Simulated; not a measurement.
# Fields on a plane of MgSe (wurtzite)

```xyz
4
Lattice="4.2219 0.0000 0.0000 -2.1109 3.6563 0.0000 0.0000 0.0000 6.8147" Properties=species:S:1:pos:R:3 pbc="T T T"
Mg     2.1109     1.2188     3.3950
Mg     0.0000     2.4375     6.8024
Se     2.1109     1.2188     5.9752
Se     0.0000     2.4375     2.5679
```

The slice is a (1 -1 0 0) plane (indices of the conventional cell) through the point (0.667, 0.333, 0.877) (fractional), spanned by u = [110] and v = [001] in vectors of this cell: u (4.22 Å) and v (6.81 Å, at 90° to u). It covers one period; positions are fractions (u, v).

Atoms on it: Mg at (0.00, 0.62); Se at (0.00, 0.00).

Computed with r2SCAN (plane waves to 500 eV, PAW, scalar-relativistic). k mesh 9×9×5. Near the nuclei the fields are pseudised (PAW); where an atom keeps semicore shells as valence, they peak there. MgSe was relaxed with its symmetry unable to fall. This structure of MgSe comes from the Materials Project and wasn't matched to a measured cell, so whether it has been observed is unchecked; the measured ambient cells at hand have space group No. 225.

```
|998411111111489|
|875311222211357|
|333222222222233|
|112233333333221|
|223343333334332|
|234554444445543|
|123554433445532|
|002454333345420|
|001343322334310|
|001232211223210|
|111221111112211|
|222211111111222|
|333211111111233|
|332221111112223|
|332222222222223|
|222223333332222|
|222333444433322|
|112234555543221|
|111234566543211|
|111234566543211|
|432223455432223|
|875222344322257|
|998411222211489|
|799411122111499|
```
Scale: ten equal steps from 0.001 (start of '0') to 0.056 (end of '9'), in the order '0123456789'. Values: density of the lowest conduction band (whole band as if filled, smooth part) in e/Å³. The map has 15 points along u (one character each, u = 0 at the left) and 24 along v (v = 0 in the bottom row). 

```
|xx898740047898x|
|789986200268998|
|999875100157899|
|999862000026899|
|777630000003677|
|000100000000100|
|320001222210002|
|xx300455554003x|
|xx401677776104x|
|xx303888888303x|
|440068888886004|
|000278888887200|
|000367888876300|
|001256777765210|
|000135677653100|
|000012455421000|
|000000233200000|
|322100000000122|
|666531000013566|
|888874100147888|
|899986200268999|
|789998300389998|
|xx899840048998x|
|xx799841148997x|
```
Scale: ten equal steps from 0.02 (start of '0') to 0.86 (end of '9'), in the order '0123456789'. Values: electron localisation function (ELF). The map has 15 points along u (one character each, u = 0 at the left) and 24 along v (v = 0 in the bottom row). Points within 0.5 Å of a nucleus are blanked (x), as the pseudised field means little there.

| Quantity | Value |
|---|---|
| Density on the Mg–Se line (2.58 Å) at its density minimum, 1.0 Å from Mg | 0.19 e/Å³ |
| ELF at that point | 0.2 |
| ELF maximum in the middle third of the Mg–Se line | 0.86, 1.5 Å from Mg |
| Element round which the density of the highest valence band (whole band, smooth part) is largest on this plane | Se |
